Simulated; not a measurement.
A run. Input:

Input:
```yaml
crystal:
  lattice:
    - [0.0, 2.9513826051, 2.9513826051]
    - [2.9513826051, 0.0, 2.9513826051]
    - [2.9513826051, 2.9513826051, 0.0]
  atoms:
    - { symbol: S, position: [0.0, 0.0, 0.0] }
    - { symbol: Pb, position: [0.5, 0.5, 0.5] }
kpoints:
  mp_grid: { grid: [8, 8, 8] }
  band_path:
    path:
      - [[0.0, 0.0, 0.0], [0.5, 0.0, 0.5], [0.625, 0.25, 0.625]]  # Γ-X-U
      - [[0.375, 0.375, 0.75], [0.0, 0.0, 0.0], [0.5, 0.5, 0.5], [0.5, 0.25, 0.75], [0.5, 0.0, 0.5]]  # K-Γ-L-W-X
      - [VBM, CBM]
    npoints: 18
basis: { xc_grid: 2 }
hamiltonian:
  xc: pbesol
  pseudopotentials: { kind: paw }
scf:
  n_extra_bands: 8
  convergence: { dr2_threshold: 0.0000000001 }
  occupations: { method: fixed }
checkpoint: { write: static.run }
output:
  forces: true
  stress: true
  eigenvalues: true
  cutoff_correction: 700 eV
  dos:
    e_range: [-15.0, 12.0]
    de: 0.05
    nscf_kmesh: { grid: [12, 12, 12] }
    projected: { site_lists: { cell: [Pb, S] } }
```

Output (shortened):

```
Pseudopotential: S, paw, valence charge 6
Pseudopotential: Pb, paw, valence charge 14
Functional definition: PBEsol
Crystal: 2 atoms, lattice volume = 51.417 Å³
Basis set: ecut = 420 eV, 965 PW (Γ), exchange–correlation on 60×60×60 points (8 copies of the dense FFT grid, shifted against one another)
Bands: 18, of which v1, the nominal top of the filled ones, is band 10 counted from 1 (9 counted from 0)
Symmetry: 48 space group operations
Space group: Fm-3m (ITA 225), of the structure as read, at distance tolerance 3.7e-5 Å
k-points: 29 of 512
SCF iter   1: F=—  HF=-12640.932259 eV  |F-HF|=—  |Δ(HF+E_count)|=         —  Δρ=4.17e-3  dr2=1.70e-2  ethr=1.77e-3  ⟨swp⟩=4.8  Hψ=2330  notcnv=0  defer=154
preconditioner: auto → none
SCF iter   2: F=—  HF=-12640.926614 eV  |F-HF|=—  |Δ(HF+E_count)|=   5.65e-3  Δρ=1.75e-3  dr2=2.70e-3  ethr=8.51e-5  ⟨swp⟩=2.5  Hψ=920  notcnv=0  defer=167
SCF iter   3: F=—  HF=-12640.925772 eV  |F-HF|=—  |Δ(HF+E_count)|=   8.42e-4  Δρ=4.39e-4  dr2=9.58e-5  ethr=1.35e-5  ⟨swp⟩=2.8  Hψ=670  notcnv=0  defer=167
SCF iter   4: F=—  HF=-12640.925772 eV  |F-HF|=—  |Δ(HF+E_count)|=   4.52e-8  Δρ=1.24e-4  dr2=4.39e-6  ethr=4.79e-7  ⟨swp⟩=2.2  Hψ=644  notcnv=0  defer=151
SCF iter   5: F=—  HF=-12640.925776 eV  |F-HF|=—  |Δ(HF+E_count)|=   3.20e-6  Δρ=7.76e-5  dr2=3.62e-6  ethr=2.19e-8  ⟨swp⟩=2.0  Hψ=723  notcnv=0  defer=126
SCF iter   6: F=—  HF=-12640.925776 eV  |F-HF|=—  |Δ(HF+E_count)|=   6.56e-7  Δρ=3.17e-5  dr2=6.01e-7  ethr=1.81e-8  ⟨swp⟩=2.3  Hψ=731  notcnv=0  defer=115
SCF iter   7: F=—  HF=-12640.925773 eV  |F-HF|=—  |Δ(HF+E_count)|=   2.94e-6  Δρ=4.72e-6  dr2=1.28e-8  ethr=3.00e-9  ⟨swp⟩=2.0  Hψ=636  notcnv=0  defer=113
SCF iter   8: F=—  HF=-12640.925773 eV  |F-HF|=—  |Δ(HF+E_count)|=   7.11e-9  Δρ=5.22e-7  dr2=1.44e-10  ethr=6.42e-11  ⟨swp⟩=2.0  Hψ=720  notcnv=0  defer=113
SCF iter   9: F=-12640.925773 eV  HF=-12640.925773 eV  |F-HF|=1.82e-12  |Δ(HF+E_count)|=  4.18e-11  Δρ=3.71e-8  dr2=8.13e-13  ethr=1.00e-12  ⟨swp⟩=10.6  Hψ=2941  notcnv=0
SCF 1 converged in 9 iterations: F = -12640.925773 eV  dr2 = 8.13e-13
NSCF: frozen V_eff on 16 k-points
NSCF: frozen V_eff on 16 k-points
NSCF: frozen V_eff on 16 k-points
NSCF: frozen V_eff on 12 k-points
NSCF: frozen V_eff on 4 k-points
NSCF: frozen V_eff on 3 k-points
NSCF: frozen V_eff on 3 k-points
NSCF: frozen V_eff on 3 k-points
NSCF: frozen V_eff on 3 k-points
NSCF: frozen V_eff on 3 k-points
NSCF: frozen V_eff on 129 k-points
NSCF: frozen V_eff on 72 k-points
SCF converged after 9 iterations
Free energy (F): -12640.925773 eV
Harris-Foulkes:  -12640.925773 eV  (|F-HF|=1.82e-12)
Internal energy: -12640.925773 eV  (E = F + TS)
E sigma→0 (E₀):  -12640.925773 eV
Estimated correction to a cutoff of 700 eV: -0.001125 eV
Fermi energy:    8.565616 eV
--- Per-component energies (eV) ---
  E_band       = -53.726614
  E_kinetic    = 393.579014
  E_local      = -1211.926386  (includes V_loc(G=0)·N_el)
  E_nonlocal   = 380.822044
  E_hartree    = 470.311748
  E_xc         = -315.669431
  E_vxc        = -220.597969  (∫ρ·V_xc dr)
  E_paw        = -10837.443421  (= ΣΔE_a)
  E_vpaw       = -336.226832  (= ΣTr[D̂ρ^β])
  E_aug_tail   = 0.000049  (compensation charges beyond the density's cutoff)
  E_ewald      = -1520.723455
  E_core_change = 0.124066  (= ΣΔE_core)
  E_smearing   =  0.000000  (= −TS)
  E_closure    = 0.000000  (closes the sum)
  Σ components = -12640.925773   (vs F -12640.925773, Δ=0.00e0)
  [band-id]    e_kinetic+e_local+e_nonlocal+2·e_hartree+e_vxc+e_vpaw+e_augmentation_tail = -53.726585   (vs E_band -53.726614, Δ=2.83e-5)
--- Forces (eV/Å), atoms counted from 1 ---
  atom   1  S      0.00000000     0.00000000     0.00000000
  atom   2  Pb     0.00000000     0.00000000     0.00000000
  max |Σ_I F_I| component: 0.0 eV/Å
--- Stress (GPa, compression-positive) ---
       -0.000128       0.000000       0.000000
        0.000000      -0.000128       0.000000
        0.000000       0.000000      -0.000128
  P = ⅓ Tr σ = -0.0001 GPa (-0.001 kbar)
--- Band table (eV; the first three rows and the last of 29) ---
  k-point 0: bands = ["-8.2376", "-8.2376", "-8.2376", "-8.2259", "-8.2259", "-5.1920", "2.5216", "6.2993", "6.2993", "6.2993", "13.7515", "13.7515", "13.7515", "15.1108", "15.1108", "15.1108", "16.9413", "17.5338"]
  k-point 1: bands = ["-8.2369", "-8.2357", "-8.2357", "-8.2255", "-8.2255", "-5.0540", "2.0416", "6.3425", "6.3425", "6.6583", "12.4667", "12.9309", "12.9309", "15.0609", "15.4907", "15.4907", "18.1905", "18.5534"]
  k-point 2: bands = ["-8.2452", "-8.2452", "-8.2357", "-8.2103", "-8.2103", "-4.6692", "1.0238", "6.4654", "6.4654", "7.3409", "10.8105", "11.6874", "11.6874", "15.2332", "16.3431", "16.3431", "20.3070", "20.6216"]
  k-point 28: bands = ["-8.3483", "-8.2246", "-8.2200", "-8.2200", "-8.1714", "-3.3817", "0.5094", "3.9580", "3.9580", "7.4967", "10.6509", "13.1311", "13.1311", "16.6341", "16.6341", "20.4266", "20.5760", "21.3071"]
```

Cost: very roughly 13 core-seconds on shared cores.

The PBEsol relaxation kept the symmetry of its start. Spin–orbit coupling is left out wherever it is not named.

Potentials: the later of the program's two PAW sets.

The program is a plane-wave DFT code.
